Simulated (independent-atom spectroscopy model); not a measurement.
# Ion backscattering of Er₂Ti₂O₇

Material: Er₂Ti₂O₇, density 7.127 g/cm³ (from a DFT-relaxed cell). Simulated ion backscattering from a thin film (Rutherford cross sections with L'Ecuyer screening, mean atomic weights, no energy loss or resonances); ideal resolution, and atoms about as light as the ion give no peak.

Conditions: 2 MeV ⁴He ions, scattering angle 165°.

```tsv
energy (keV)	assignment	relative intensity	kinematic factor	cross section (b/sr)
732	O	4.3	0.3659	0.0757
1438	Ti	10.4	0.7192	0.638
1820	Er	100.0	0.9102	6.11
```

**Question.** How do the shares of the listed intensity compare with the atomic fractions?

**Answer.** Er: 87.1 % of the intensity, 18.2 % of the atoms; Ti: 9.1 % of the intensity, 18.2 % of the atoms; O: 3.8 % of the intensity, 63.6 % of the atoms. The Rutherford cross section grows roughly as Z².
